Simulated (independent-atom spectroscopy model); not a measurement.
Angle-resolved photoemission from 22 nm ZrO₂ on Si

Simulated: angle-resolved photoelectron peak ratio of a uniform film on a substrate, with effective attenuation lengths from TPP-2M inelastic mean free paths (nominal band gaps) corrected for elastic scattering by the single-scattering albedo, Dirac-Hartree-Slater cross sections, magic-angle geometry in the dipole approximation. Angles are from the surface normal. Film ZrO₂ (5.26 g/cm³) on Si (2.33 g/cm³), photon energy 9251.7 eV, peaks Zr 2s (film) and Si 1s (substrate).

Attenuation lengths: 8.83 nm for the film peak in the film, 9.62 nm for the substrate peak in the film and 12.1 nm in the substrate.

The ratio is R = R∞·[1 − exp(−d/(L_f cos θ))]/exp(−d/(L_s cos θ)), with L_f and L_s the first two lengths and R∞ = 0.9362 the ratio of the bulk signals, which holds the third.

```
emission angle (°)  film/substrate ratio
                 0                  8.45
                10                  8.78
                20                  9.91
                30                  12.4
                40                  17.8
                45                  23.0
                50                  32.1
                55                  49.7
```
